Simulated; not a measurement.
Input:

Input:
```yaml
crystal:
  lattice:
    - [3.1271287391, 0.0, 0.0]
    - [-1.5635643695, 2.7081729289, 0.0]
    - [0.0, 0.0, 12.1576379072]
  atoms:
    - { symbol: W, position: [0.3333333333, 0.6666666667, 0.25] }
    - { symbol: W, position: [0.6666666667, 0.3333333333, 0.75] }
    - { symbol: S, position: [0.3333333333, 0.6666666667, 0.6215182562] }
    - { symbol: S, position: [0.6666666667, 0.3333333333, 0.3784817438] }
    - { symbol: S, position: [0.6666666667, 0.3333333333, 0.1215182562] }
    - { symbol: S, position: [0.3333333333, 0.6666666667, 0.8784817438] }
kpoints:
  mp_grid: { grid: [10, 10, 3] }
  band_path:
    path:
      - [[0.0, 0.0, 0.0], [0.5, 0.0, 0.0], [0.3333333333, 0.3333333333, 0.0], [0.0, 0.0, 0.0], [0.0, 0.0, 0.5], [0.5, 0.0, 0.5], [0.3333333333, 0.3333333333, 0.5], [0.0, 0.0, 0.5]]  # Γ-M-K-Γ-A-L-H-A
      - [[0.5, 0.0, 0.5], [0.5, 0.0, 0.0]]  # L-M
      - [[0.3333333333, 0.3333333333, 0.5], [0.3333333333, 0.3333333333, 0.0]]  # H-K
      - [VBM, CBM]
    npoints: 12
basis: { xc_grid: 2 }
hamiltonian:
  xc: lda
  pseudopotentials: { paw: { folder: ./paw }, kind: paw }
scf:
  n_extra_bands: 12
  convergence: { dr2_threshold: 0.0000000001 }
  occupations: { method: fixed }
checkpoint: { write: static.run }
output:
  forces: true
  stress: true
  eigenvalues: true
  cutoff_correction: 700 eV
  dos:
    e_range: [-15.0, 12.0]
    de: 0.05
    nscf_kmesh: { grid: [15, 15, 4] }
    projected: { site_lists: { cell: [S, W] } }
```

Output (shortened):

```
Pseudopotential: W, paw, valence charge 14
Pseudopotential: S, paw, valence charge 6
Functional definition: SPW92
Crystal: 6 atoms, lattice volume = 102.961 Å³
Basis set: ecut = 420 eV, 2009 PW (Γ), exchange–correlation on 48×48×180 points (8 copies of the dense FFT grid, shifted against one another)
Bands: 38, of which v1, the nominal top of the filled ones, is band 26 counted from 1 (25 counted from 0)
Symmetry: 24 space group operations
Space group: P63/mmc (ITA 194), of the structure as read, at distance tolerance 4.7e-5 Å
k-points: 28 of 300
SCF iter   1: F=—  HF=-23746.112261 eV  |F-HF|=—  |Δ(HF+E_count)|=         —  Δρ=4.13e-2  dr2=3.56e0  ethr=3.10e-3  ⟨swp⟩=5.0  Hψ=4640  notcnv=0  defer=220
preconditioner: auto → Resta (q_TF=auto, 2.435 Å⁻¹)
SCF iter   2: F=—  HF=-23745.302444 eV  |F-HF|=—  |Δ(HF+E_count)|=   8.10e-1  Δρ=2.31e-2  dr2=8.07e-1  ethr=3.10e-3  ⟨swp⟩=2.4  Hψ=1550  notcnv=0  defer=257
SCF iter   3: F=—  HF=-23745.074224 eV  |F-HF|=—  |Δ(HF+E_count)|=   2.28e-1  Δρ=6.91e-3  dr2=1.09e-1  ethr=1.55e-3  ⟨swp⟩=2.4  Hψ=1461  notcnv=0  defer=246
SCF iter   4: F=—  HF=-23745.057428 eV  |F-HF|=—  |Δ(HF+E_count)|=   1.68e-2  Δρ=2.74e-3  dr2=9.12e-3  ethr=2.09e-4  ⟨swp⟩=2.7  Hψ=1399  notcnv=0  defer=278
SCF iter   5: F=—  HF=-23745.055966 eV  |F-HF|=—  |Δ(HF+E_count)|=   1.46e-3  Δρ=5.93e-4  dr2=1.52e-3  ethr=1.75e-5  ⟨swp⟩=2.8  Hψ=1604  notcnv=0  defer=278
SCF iter   6: F=—  HF=-23745.055758 eV  |F-HF|=—  |Δ(HF+E_count)|=   2.08e-4  Δρ=1.51e-4  dr2=3.08e-5  ethr=2.93e-6  ⟨swp⟩=2.0  Hψ=1298  notcnv=0  defer=273
SCF iter   7: F=—  HF=-23745.055760 eV  |F-HF|=—  |Δ(HF+E_count)|=   2.03e-6  Δρ=5.11e-5  dr2=4.43e-6  ethr=5.92e-8  ⟨swp⟩=2.0  Hψ=1424  notcnv=0  defer=216
SCF iter   8: F=—  HF=-23745.055768 eV  |F-HF|=—  |Δ(HF+E_count)|=   7.76e-6  Δρ=7.28e-6  dr2=9.51e-8  ethr=8.53e-9  ⟨swp⟩=2.2  Hψ=1428  notcnv=0  defer=145
SCF iter  11: F=-23745.055768 eV  HF=-23745.055768 eV  |F-HF|=3.64e-12  |Δ(HF+E_count)|=  3.64e-12  Δρ=3.93e-8  dr2=2.87e-12  ethr=1.00e-12  ⟨swp⟩=5.0  Hψ=3393  notcnv=0
SCF 1 converged in 11 iterations: F = -23745.055768 eV  dr2 = 2.87e-12
NSCF: frozen V_eff on 28 k-points
NSCF: frozen V_eff on 28 k-points
NSCF: frozen V_eff on 28 k-points
NSCF: frozen V_eff on 10 k-points
NSCF: frozen V_eff on 10 k-points
NSCF: frozen V_eff on 10 k-points
NSCF: frozen V_eff on 8 k-points
NSCF: frozen V_eff on 16 k-points
NSCF: frozen V_eff on 7 k-points
NSCF: frozen V_eff on 11 k-points
NSCF: frozen V_eff on 5 k-points
NSCF: frozen V_eff on 2 k-points
NSCF: frozen V_eff on 2 k-points
NSCF: frozen V_eff on 124 k-points
NSCF: frozen V_eff on 81 k-points
SCF converged after 11 iterations
Free energy (F): -23745.055768 eV
Harris-Foulkes:  -23745.055768 eV  (|F-HF|=3.64e-12)
Internal energy: -23745.055768 eV  (E = F + TS)
E sigma→0 (E₀):  -23745.055768 eV
Estimated correction to a cutoff of 700 eV: -0.008698 eV
Fermi energy:    12.000550 eV
--- Per-component energies (eV) ---
  E_band       = -361.679737
  E_kinetic    = 1276.537362
  E_local      = -3332.624647  (includes V_loc(G=0)·N_el)
  E_nonlocal   = 103.947871
  E_hartree    = 1382.887391
  E_xc         = -888.029316
  E_vxc        = -799.351864  (∫ρ·V_xc dr)
  E_paw        = -18956.849355  (= ΣΔE_a)
  E_vpaw       = -375.963638  (= ΣTr[D̂ρ^β])
  E_aug_tail   = 0.000302  (compensation charges beyond the density's cutoff)
  E_ewald      = -3332.104664
  E_core_change = 1.179289  (= ΣΔE_core)
  E_smearing   =  0.000000  (= −TS)
  E_closure    = 0.000000  (closes the sum)
  Σ components = -23745.055768   (vs F -23745.055768, Δ=0.00e0)
  [band-id]    e_kinetic+e_local+e_nonlocal+2·e_hartree+e_vxc+e_vpaw+e_augmentation_tail = -361.679832   (vs E_band -361.679737, Δ=-9.48e-5)
--- Forces (eV/Å), atoms counted from 1 ---
  atom   1  W      0.00000000     0.00000000     0.00000000
  atom   2  W      0.00000000     0.00000000     0.00000000
  atom   3  S      0.00000000     0.00000000    -0.00048979
  atom   4  S      0.00000000     0.00000000     0.00048979
  atom   5  S      0.00000000     0.00000000    -0.00048979
  atom   6  S      0.00000000     0.00000000     0.00048979
  max |Σ_I F_I| component: 1.39e-17 eV/Å
--- Stress (GPa, compression-positive) ---
       -0.008105       0.000000       0.000000
        0.000000      -0.008105       0.000000
        0.000000       0.000000       0.006141
  P = ⅓ Tr σ = -0.0034 GPa (-0.034 kbar)
--- Band table (eV; the first three rows and the last of 28) ---
  k-point 0: bands = ["-62.5424", "-62.5424", "-26.8387", "-26.8387", "-26.6202", "-26.6202", "-26.6202", "-26.6202", "-3.8045", "-3.5360", "-2.2031", "-1.6841", "4.1077", "5.2956", "7.9395", "8.4064", "8.4064", "8.4214", "8.4214", "9.6898", "9.6898", …
  k-point 1: bands = ["-62.5424", "-62.5424", "-26.8387", "-26.8387", "-26.6202", "-26.6202", "-26.6202", "-26.6202", "-3.7487", "-3.6171", "-2.0635", "-1.8070", "4.3501", "4.9210", "8.4101", "8.4101", "8.4176", "8.4176", "8.4689", "9.5176", "9.7049", …
  k-point 2: bands = ["-62.5403", "-62.5403", "-26.8314", "-26.8313", "-26.6603", "-26.6603", "-26.6295", "-26.6295", "-3.6265", "-3.3577", "-2.1270", "-1.6305", "4.3172", "5.5036", "7.6890", "7.9673", "7.9982", "8.5774", "8.6024", "9.0712", "9.4161", …
  k-point 27: bands = ["-62.5181", "-62.5181", "-26.9434", "-26.9434", "-26.8567", "-26.8567", "-26.7533", "-26.7533", "-1.0545", "-1.0308", "-0.9684", "-0.9464", "5.3041", "5.3877", "5.5414", "5.5764", "6.8504", "6.8529", "7.1844", "7.2621", "7.9659", …
```

Cost: roughly 30 core-seconds on shared cores.

Space group P6_3/mmc. Symmetry was held in the LDA relaxation; phonons on a q-mesh show no instability. No spin polarisation was allowed. A crystal of weakly bound layers computed without a dispersion correction: the cell and the soft elastic constants depend strongly on that. Scalar-relativistic: spin–orbit coupling is off unless named, which matters more the heavier the elements.

Potentials: the earlier of the program's two PAW sets. The files were generated under PBE; for other functionals the program regenerates the frozen cores, and for LDA and PBEsol the local potential too.

The program is a plane-wave DFT code.
